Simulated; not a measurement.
Energy landscape near a Cu₃Te structure

Method: DFT PBE, scalar-relativistic, plane waves, PAW.

Plane waves to 420 eV, a k mesh through Γ of 10×10×10 on the computed 4-atom cell and Gaussian smearing (0.10 eV); no spin polarisation.

Reference cell:

```xyz
4
Lattice="3.9467 0.0000 0.0000 0.0000 3.9467 0.0000 0.0000 0.0000 3.9467" Properties=species:S:1:pos:R:3 pbc="T T T"
Cu    0.0000    1.9733    1.9733
Cu    1.9733    0.0000    1.9733
Cu    1.9733    1.9733    0.0000
Te    0.0000    0.0000    0.0000
```

Each variant moves atoms of this cell by the vectors given, if any (Å), and then applies a symmetric strain (tensor components, Cartesian axes). The reference cell isn't relaxed at this level. Energies are per atom at zero smearing, counted from the lowest variant. Pressure is positive in compression.

1. strain (xx yy zz yz xz xy, %) 1.37 1.37 1.37 0.00 0.00 0.00
2. strain (xx yy zz yz xz xy, %) 3.35 3.35 3.35 0.00 0.00 0.00
3. strain (xx yy zz yz xz xy, %) 1.22 1.22 7.22 -3.82 3.82 -1.52; moves: Cu1 (-0.024, -0.039, -0.119); Cu2 (0.039, 0.024, -0.119); Cu3 (-0.073, 0.073, 0.412); Te4 (0.058, -0.058, -0.174)
4. strain (xx yy zz yz xz xy, %) -1.27 -1.27 -1.27 0.00 0.00 0.00
5. strain (xx yy zz yz xz xy, %) 0.95 0.95 0.95 0.00 0.00 0.00
6. strain (xx yy zz yz xz xy, %) -0.87 -0.87 -0.87 0.00 0.00 0.00

Order the variants by energy, lowest first.

5 (0.0 meV/atom), 1 (3.0 meV/atom), 6 (3.3 meV/atom), 4 (8.0 meV/atom), 2 (32.7 meV/atom), 3 (56.1 meV/atom). Neighbours within 1 meV/atom are level.

Order them by pressure, highest first.

4 (4.93 GPa), 6 (3.52 GPa), 5 (-1.90 GPa), 3 (-2.72 GPa), 1 (-2.91 GPa), 2 (-6.88 GPa).

Cost: 6 timed runs behind this (PBE single point; inputs of 4 atoms) needed 14 s to 2.1 min of wall time each (median 15 s), on one thread (processor not recorded). Launch command: `dft run input.yaml --threads 1 --pin off --max-ram 1331MiB --backend cpu --events-out ev --progress --plain --runs-dir out`. The program was a development build.
